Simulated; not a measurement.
Computed with DFT PBE, scalar-relativistic, plane waves, PAW. Settings: cutoff 420 eV, Γ-centred meshes no coarser than 0.19 Å⁻¹ for metals and 0.3 Å⁻¹ for insulators (2π included), Gaussian smearing.

Temperature and zero-point effects are left out. The comparison covers the computed candidates alone. The k mesh leaves about 4 meV/atom of noise in metals. No run is spin-polarised.

5 distinct structures were compared, and only named types are asked about.

(1) Which is lower for ZrBr3, the AlF3 or the BiF3 (D0_3) structure, and by how much?

(2) Which is lower for ZrBr3, the Cu3Au (L1_2) or the AlF3 structure, and by how much?

(3) Which is lower for ZrBr3, the BiF3 (D0_3) or the anti-Li3N structure, and by how much?

Results:

(1) The AlF3 structure, by 795 meV/atom. It takes 32.3 Å³/atom against 22.8.

(2) The AlF3 structure, by 1048 meV/atom. It takes 32.3 Å³/atom against 24.1.

(3) The anti-Li3N structure, by 568 meV/atom. It takes 30.0 Å³/atom against 22.8.

Time and hardware: 7 of the runs behind this (PBE cell relaxation; inputs of 2 to 8 atoms) took 11 s to 4.4 min of wall time each (median 56 s), on one thread of Arm Neoverse V1 or Intel Xeon 6975P-C (Granite Rapids), where recorded. Some hosts were shared, and the program was a development build.
